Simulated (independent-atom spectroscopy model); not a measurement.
**Ion backscattering of Zn₃In₂O₆**

Material: Zn₃In₂O₆, density 5.912 g/cm³ (from a DFT-relaxed cell). Simulated ion backscattering from a thin film (Rutherford cross sections with L'Ecuyer screening, mean atomic weights, no energy loss or resonances); ideal resolution, and atoms about as light as the ion give no peak.

Conditions: 2.3 MeV ⁴He ions, scattering angle 165°.

```
energy (keV)  assignment  relative intensity  kinematic factor  cross section (b/sr)
         842           O                 7.1            0.3659                0.0572
        1807          Zn                56.2            0.7858                 0.902
        2005          In               100.0            0.8719                  2.41
```
